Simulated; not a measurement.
Si₂N₂O:
```yaml
crystal:
  lattice:
    - [4.46074, -2.75861, 0.00000]
    - [4.46074, 2.75861, 0.00000]
    - [0.00000, 0.00000, 4.86510]
  atoms:
    - { symbol: Si, position: [0.02568, 0.32750, 0.27109] }
    - { symbol: Si, position: [0.97432, 0.67250, 0.77109] }
    - { symbol: Si, position: [0.67250, 0.97432, 0.27109] }
    - { symbol: Si, position: [0.32750, 0.02568, 0.77109] }
    - { symbol: N, position: [0.09410, 0.34219, 0.61626] }
    - { symbol: N, position: [0.90590, 0.65781, 0.11626] }
    - { symbol: N, position: [0.65781, 0.90590, 0.61626] }
    - { symbol: N, position: [0.34219, 0.09410, 0.11626] }
    - { symbol: O, position: [0.78774, 0.21226, 0.21804] }
    - { symbol: O, position: [0.21226, 0.78774, 0.71804] }
```

Relaxed with PBEsol. Special points in fractions of this cell's reciprocal vectors: Γ (0.000, 0.000, 0.000); Y (0.500, 0.500, 0.000); F0 (0.346, 0.654, 0.000); Δ0 (-0.346, 0.346, 0.000); Z (0.000, 0.000, 0.500); B0 (-0.346, 0.346, 0.500); G0 (0.346, 0.654, 0.500); T (0.500, 0.500, 0.500); S (0.000, 0.500, 0.000); R (0.000, 0.500, 0.500).

Problem. List the band energies nearest the valence-band maximum at these points for PBEsol (plane waves, PAW).

Solution. In eV from the valence-band maximum; about four levels below and three above (degenerate sets whole), none deeper than 8.9 eV; points with the same levels are listed once.

| k | below | above |
|---|---|---|
| Γ | -1.69 -1.05 -0.86 0.00 | 4.94 6.34 6.40 |
| Y | -2.20 -0.98 -0.47 -0.24 | 6.25 6.56 6.96 |
| F0 | -2.10 -1.08 -0.70 -0.53 | 6.45 6.79 7.12 |
| Z | -1.44 -1.44 -0.23 -0.23 | 5.72 5.72 6.29 6.29 |
| B0 | -1.31 -1.31 -1.02 -1.02 | 6.52 6.52 6.97 6.97 |
| T | -1.59 -1.59 -0.63 -0.63 | 5.97 5.97 6.90 6.90 |
| S | -1.83 -1.29 -0.72 -0.41 | 6.76 6.77 6.91 |
| R | -1.47 -1.47 -0.68 -0.68 | 6.75 6.75 6.88 6.88 |

Space group Cmc2_1. The workflow started from a Materials Project entry (that database holds measured and hypothetical structures alike); the Crystallography Open Database files this formula in space group No. 36, but the cells were not matched. Whether it is the stable phase at ambient conditions was not checked. The cell was relaxed with PBEsol under the symmetry of its start; whether a distortion lowers the energy is not shown.

Potentials: the earlier of the program's two PAW sets. The files were generated under PBE; for other functionals the program regenerates the frozen cores, and for LDA and PBEsol the local potential too.
